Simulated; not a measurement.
Y$_{2}$CTe$_{2}$:
```xyz
5
Lattice="3.6445 0.0000 0.0000 -1.8222 3.1562 0.0000 0.0000 0.0000 41.0000" Properties=species:S:1:pos:R:3 pbc="T T F"
Te     0.0000     2.1041    16.7653
Y      1.8222     1.0521    19.1483
C      0.0000     0.0000    20.5000
Y      0.0000     2.1041    21.8517
Te     1.8222     1.0521    24.2347
```
The layer is periodic in x and y and isolated along z.

Relaxed with r²SCAN+D4.

Problem. All from plane-wave PAW r²SCAN+D4, unless another level is named. Give the electronic character.

Solution. metallic.

Problem. Predict the gap with spin–orbit coupling.

Solution. none.

Problem. What about the work function?

Solution. 5.41 eV.

Space group P-3m1 (M2XT2 MXene (fcc sites)-type). The layer was typed in or built on a layer type; whether it exists free-standing was not checked. The r²SCAN+D4 relaxation kept the symmetry of its start; its stability against distortions is not shown here. The run is not spin-polarised. Scalar-relativistic: spin–orbit coupling is off unless named, which matters more the heavier the elements.

Potentials: the later of the program's two PAW sets.
